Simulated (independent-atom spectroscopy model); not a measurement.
# NaPH₃NO₃: neutron scattering length density

Material: NaPH₃NO₃, density 2.205 g/cm³ (from a DFT-relaxed cell). Calculated from tabulated bound coherent scattering lengths (real part) and cross sections, with absorption scaled as 1/v; nuclear scattering only.

Input settings:

```yaml
task: "neutron"
elements: ["Na", "P", "H", "N", "O"]
counts: [1, 1, 3, 1, 3]
density: 2.205   # g/cm^3
wavelength: 10.0   # A
hydrogen: "natural"
```

Wavelength 10 Å, hydrogen as the natural mixture.

```
Scattering length density                                : 2.71 × 10⁻⁶ Å⁻²
Critical q                                               : 0.0117 Å⁻¹
Absorption coefficient                                   : 0.223 cm⁻¹
Incoherent coefficient                                   : 2.71 cm⁻¹
N × coherent cross section (no crystal structure)        : 0.379 cm⁻¹
1/e length, absorption and incoherent                    : 3.41 mm
X-ray scattering length density at Cu Kα (rₑNΣf₁, Henke) : 19.1 × 10⁻⁶ Å⁻²
```
